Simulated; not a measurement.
The relaxed structure here is a generated cell of Sn: the first start was made by placing the elements on the sites of a structure type, and the end was not matched to a known phase here, so it may be hypothetical. Known forms of Sn include space group No. 141, 227.

One stationary structure of Sn. The numbers are results of PBE (plane waves to 420 eV, PAW, scalar-relativistic), not measurements.

```xyz
1
Lattice="3.0877 0.0000 0.0000 0.0000 3.0877 0.0000 0.0000 0.0000 3.0877" Properties=species:S:1:pos:R:3 pbc="T T T"
Sn     0.0000     0.0000     0.0000
```

Task: Find the space group and the Wyckoff positions (tolerance 0.01 Å).

Result: Space group Pm-3m (No. 221); a = 3.088 Å, b = 3.088 Å, c = 3.088 Å, α = 90.00°, β = 90.00°, γ = 90.00°

```
atom  site  symmetry       x       y       z
----  ----  --------  ------  ------  ------
Sn      1a      m-3m  0.0000  0.0000  0.0000
```

This is the simple cubic type.

Task: Give the shortest distances between elements (the closest pairs, up to four, under 3.6 Å).

Result: Sn–Sn 3.09 Å.

```yaml
volume_per_atom: 29.44 Å³
band_gap: zero (metallic)
Density of states at the Fermi level: about 0.82 states/eV/atom (0.05 eV Fermi–Dirac broadening, 15×15×15 k-mesh)
```

No spin polarisation in the result.

The run could not lose the symmetry of its start: the end is stationary, and may be a saddle point rather than a minimum.
